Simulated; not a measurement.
MgSe:
```xyz
4
Lattice="4.2229 0.0000 0.0000 -2.1114 3.6571 0.0000 0.0000 0.0000 6.8147" Properties=species:S:1:pos:R:3 pbc="T T T"
Mg     2.1114     1.2190     3.3946
Mg     0.0000     2.4381     6.8019
Se     2.1114     1.2190     5.9756
Se     0.0000     2.4381     2.5682
```

x, y and z are the axes in which the lattice vectors are written.

Task: Give the high-frequency dielectric tensor and the Born effective charge tensors of the independent atoms from DFPT, the unnamed program at the r²SCAN level (PAW).

Result: 
ε∞:
```
4.20  0.00  0.00
0.00  4.20  0.00
0.00  0.00  4.30
```
Z* of atom 1 (Mg), rows: field, columns: displacement, in e:
```
1.88  0.00  0.00
0.00  1.88  0.00
0.00  0.00  1.96
```
Z* of atom 3 (Se), rows: field, columns: displacement, in e:
```
-1.88   0.00   0.00
 0.00  -1.88   0.00
 0.00   0.00  -1.96
```

Static charges for comparison (Bader): Mg1 +1.65, Se3 -1.65 e. Born charges measure polarisation by displacement and can exceed these by far.

Space group P6_3mc (wurtzite). The workflow started from a Materials Project entry (that database holds measured and hypothetical structures alike); the Crystallography Open Database copy checked does not list it. COD files the formula under space group No. 225. Its standing as an ambient phase is unchecked. The r²SCAN relaxation kept the symmetry of its start; its stability against distortions is not shown here. Scalar-relativistic: spin–orbit coupling is off unless named, which matters more the heavier the elements.

Potentials: the earlier of the program's two PAW sets. The files were generated under PBE; for other functionals the program regenerates the frozen cores, and for LDA and PBEsol the local potential too.
